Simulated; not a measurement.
# Is this In3GaAs2 stable against decomposition?

Computed with an electronic-structure code, DFT PBE, scalar-relativistic, plane waves, PAW. All cells share a 420 eV cutoff and Γ-centred k meshes spaced at most about 0.3 Å⁻¹ (about 0.25 or finer for metals, 2π included). No spin polarisation.

Formation energies are uncorrected and refer to the elements' standard structures at the same level.

These are static total energies at zero pressure. The reference form of As is held partly by dispersion forces, which this level lacks.

The competitors are the elements and 9 reference phases of this chemical system (from databases or known types, among them Ga3As, GaAs, In2GaAs3, In3As, In3Ga, InAs, InGa, InGa3), relaxed at the same level; other known phases may be missing.

The candidate was reached from: Li3LaAs2 type (P-3m1).

```xyz
6
Lattice="5.0867 0.0000 0.0000 -2.5434 4.4052 0.0000 0.0000 0.0000 6.3241" Properties=species:S:1:pos:R:3 pbc="T T T"
In    0.0000    0.0000    3.1621
In    2.5434    1.4684    4.9473
In    0.0000    2.9368    1.3768
Ga    0.0000    0.0000    0.0000
As    2.5434    1.4684    1.6062
As    0.0000    2.9368    4.7179
```

The lowest competing mixture at this composition:

```csv
phase,space group,source,share of atoms,ΔE_f (eV/atom)
In,-,element,0.3333,-0.0017
GaAs,F-43m (No. 216),COD,0.3333,-0.352
InAs,F-43m (No. 216),COD,0.3333,-0.244
```

The lowest database cell of In (-0.0017) lies slightly below the reference, hence the non-zero entry.

**Question.** What are the hull's energy here, the candidate's formation energy and its margin?

**Answer.** The hull lies at -0.199 eV/atom, the weighted sum of the last column. The candidate has 0.037 eV/atom, which is 0.24 eV/atom above it. The candidate matches no cell in the subsets of the Crystallography Open Database and the Materials Project at hand. A phase this far over the hull is unlikely to be made.
